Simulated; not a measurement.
SnO₂:
```yaml
crystal:
  lattice:
    - [3.55729, 0.00000, 0.00000]
    - [0.00000, 3.55729, 0.00000]
    - [0.00000, 0.00000, 5.40033]
  atoms:
    - { symbol: Sn, position: [0.00000, 0.00000, 0.00000] }
    - { symbol: Sn, position: [0.50000, 0.50000, 0.50000] }
    - { symbol: O, position: [0.00000, 0.50000, 0.18210] }
    - { symbol: O, position: [0.00000, 0.50000, 0.68210] }
    - { symbol: O, position: [0.50000, 0.00000, 0.31790] }
    - { symbol: O, position: [0.50000, 0.00000, 0.81790] }
```

DFT-PBEsol with PAW potentials gives a gap of 0.94 eV without spin–orbit coupling, maximum at M, minimum at Γ.

**Question.** What happens when spin–orbit coupling is switched on?

**Answer.** The gap hardly moves, to 0.94 eV; maximum at M, minimum at Γ.

**Question.** Give the electron effective mass with spin–orbit coupling.

**Answer.** 0.14, 0.14, 0.17 mₑ (principal values).

Space group P4_2/nmc. The cell is a constructed one: a structure type filled with these elements; neither database checked (COD, Materials Project) lists it. It is not the phase usual at ambient conditions (space group No. 136). The PBEsol relaxation kept the symmetry of its start. At this level the phase is dynamically unstable (imaginary phonons).

Potentials: the earlier of the program's two PAW sets. The files were generated under PBE; for other functionals the program regenerates the frozen cores, and for LDA and PBEsol the local potential too.
